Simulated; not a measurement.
Input:

C:
Space group P6₁22 (No. 178); a = 3.5564 Å, b = 3.5564 Å, c = 3.3573 Å, α = 90.00°, β = 90.00°, γ = 120.00°

```
atom  site  symmetry       x       y       z
----  ----  --------  ------  ------  ------
C       6b       ..2  0.4648  0.2324  0.0833
```

This is the PBEsol-relaxed structure.

Question: All from DFT-PBEsol with PAW potentials, unless another level is named. Estimate the band gap.

Answer: 3.99 eV (indirect).

Question: Give the electron effective mass.

Answer: 0.29, 5.5, 5.5 mₑ (principal values).

Question: Next, the HSE06 gap on the PBEsol cell?

Answer: 5.39 eV.

Question: Next, the smallest direct gap on the standard path?

Answer: 4.84 eV.

Question: And the valence-band maximum?

Answer: on the L–M line, 8 % of the way from L.

Question: And the conduction-band minimum?

Answer: on the Γ–A line, 39 % of the way from Γ (2 equivalent valleys).

Space group P6_122. The start of the workflow was typed in or built on a structure type; neither database checked (COD, Materials Project) lists it. It is not the phase usual at ambient conditions (space group No. 194, 227). Symmetry was held in the PBEsol relaxation; phonons on a q-mesh show no instability.

Potentials: the earlier of the program's two PAW sets. The files were generated under PBE; for other functionals the program regenerates the frozen cores, and for LDA and PBEsol the local potential too.
